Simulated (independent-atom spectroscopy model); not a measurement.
# Angle-resolved photoemission from 7.3 nm Si on GaAs

Model calculation of the angle-resolved photoelectron peak ratio of a uniform film on a substrate, with effective attenuation lengths from TPP-2M inelastic mean free paths (nominal band gaps) corrected for elastic scattering by the single-scattering albedo, Dirac-Hartree-Slater cross sections, magic-angle geometry in the dipole approximation. Angles are from the surface normal. Film Si (2.16 g/cm³) on GaAs (5.32 g/cm³), photon energy 1253.6 eV, peaks Si 2s (film) and As 3p3/2 (substrate).

Attenuation lengths: 2.39 nm for the film peak in the film, 2.40 nm for the substrate peak in the film and 1.98 nm in the substrate.

The ratio is R = R∞·[1 − exp(−d/(L_f cos θ))]/exp(−d/(L_s cos θ)), with L_f and L_s the first two lengths and R∞ = 0.8992 the ratio of the bulk signals, which holds the third.

```tsv
emission angle (°)	film/substrate ratio
0	17.9
10	18.8
20	21.9
30	29.1
40	46.6
45	65.1
50	101
55	179
```
